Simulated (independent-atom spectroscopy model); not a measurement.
## X-ray reflectivity of Si₃N₄ / SiO₂

Model calculation of the specular X-ray reflectivity by Parratt recursion with Névot-Croce roughness and Henke factors; no beam divergence or background; θ is the grazing angle of incidence, not 2θ. Photon energy 17479.3 eV; layers from the top.

| layer | density (g/cm³) | thickness (nm) | roughness of its top (nm) |
| --- | --- | --- | --- |
| Si₃N₄ | 2.96 | 3.24 | 0.42 |
| SiO₂ | 2.2 | substrate | 0.87 |

| θ (°) | log₁₀ R |
| --- | --- |
| 0.1 | -0.20 |
| 0.15 | -1.47 |
| 0.2 | -1.98 |
| 0.25 | -2.36 |
| 0.3 | -2.70 |
| 0.35 | -3.02 |
| 0.4 | -3.33 |
| 0.45 | -3.63 |
| 0.5 | -3.92 |
| 0.55 | -4.18 |
| 0.6 | -4.40 |
| 0.65 | -4.58 |
| 0.7 | -4.73 |
| 0.75 | -4.88 |
| 0.8 | -5.02 |
| 0.85 | -5.18 |
| 0.9 | -5.34 |
| 0.95 | -5.50 |
| 1 | -5.67 |
| 1.05 | -5.84 |
| 1.1 | -6.00 |
| 1.15 | -6.17 |
| 1.2 | -6.33 |
| 1.25 | -6.49 |
| 1.3 | -6.65 |
| 1.35 | -6.81 |
| 1.4 | -6.97 |
| 1.45 | -7.14 |
| 1.5 | -7.31 |
| 1.55 | -7.47 |
| 1.6 | -7.64 |
| 1.65 | -7.82 |
| 1.7 | -7.99 |
| 1.75 | -8.17 |
| 1.8 | -8.35 |
| 1.85 | -8.53 |
| 1.9 | -8.71 |
| 1.95 | -8.90 |

The reflectivity stays below one half from 0.15° on. Away from its ends the grid shows no minima deeper than 0.02 in log₁₀ R, and log₁₀ R is -8.9 at 1.95°.
